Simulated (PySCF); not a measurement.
A molecule has these computed properties:

| Property | Result |
|---|---|
| mean static polarisability (PBE/def2-TZVPD, PySCF; gas phase, geometry B3LYP-D3(BJ)/def2-SVP) | 76.8 bohr³ |
| mean static polarisability (HF/def2-TZVPD, PySCF; gas phase, geometry B3LYP-D3(BJ)/def2-SVP) | 67.3 bohr³ |
| orbital gap (PBE/def2-TZVPD, PySCF; gas phase, geometry B3LYP-D3(BJ)/def2-SVP) | 3.41 eV |
| orbital gap (HF/def2-TZVPD, PySCF; gas phase, geometry B3LYP-D3(BJ)/def2-SVP) | 11.41 eV |
| highest occupied level (HF/def2-TZVPD, PySCF; gas phase, geometry B3LYP-D3(BJ)/def2-SVP) | -17.65 eV |
| highest occupied level (PBE/def2-TZVPD, PySCF; gas phase, geometry B3LYP-D3(BJ)/def2-SVP) | -13.23 eV |

**Question.** Identify it.
A) BiCl2+ (SMILES [Cl][Bi+][Cl])
B) F3Zr+ (SMILES [F][Zr+]([F])[F])
C) Cl2OV+ (SMILES [O]=[V+]([Cl])[Cl])
D) Cl3Zr+ (SMILES [Cl][Zr+]([Cl])[Cl])

**Answer.** D, Cl3Zr+ (SMILES [Cl][Zr+]([Cl])[Cl]). The others differ: BiCl2+ (SMILES [Cl][Bi+][Cl]) has orbital gap 2.55 eV (PBE/def2-TZVPD, PySCF; gas phase, geometry B3LYP-D3(BJ)/def2-TZVP) and mean static polarisability 63.7 bohr³ (PBE/def2-TZVPD, PySCF; gas phase, geometry B3LYP-D3(BJ)/def2-TZVP); F3Zr+ (SMILES [F][Zr+]([F])[F]) has mean static polarisability 29.4 bohr³ (PBE/def2-TZVPD, PySCF; gas phase, geometry B3LYP-D3(BJ)/def2-TZVP) and orbital gap 5.79 eV (PBE/def2-TZVPD, PySCF; gas phase, geometry B3LYP-D3(BJ)/def2-TZVP); Cl2OV+ (SMILES [O]=[V+]([Cl])[Cl]) has orbital gap 2.10 eV (PBE/def2-TZVPD, PySCF; gas phase, geometry PBE0-D3(BJ)/def2-SVP) and mean static polarisability 56.9 bohr³ (PBE/def2-TZVPD, PySCF; gas phase, geometry PBE0-D3(BJ)/def2-SVP).
